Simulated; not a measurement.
In r²SCAN in a plane-wave PAW code, Na in the hcp (Mg type) structure (P6_3/mmc) relaxes to a = 3.778 Å, c = 6.108 Å. Na has 12 nearest neighbours from 3.75 Å (anticuboctahedral).

Electronic character: metallic (no gap).

The workflow started from a Materials Project entry (that database holds measured and hypothetical structures alike); the Crystallography Open Database files this formula in space group No. 194, but the cells were not matched. It is not the phase usual at ambient conditions (space group No. 229). The cell keeps a stress of up to 0.2 GPa. The cell was relaxed with r²SCAN under the symmetry of its start; its stability against distortions is not shown here. Axis ratios of metals converge slowly with the k-mesh, so a and c are less sure than the volume.

Potentials: the later of the program's two PAW sets.
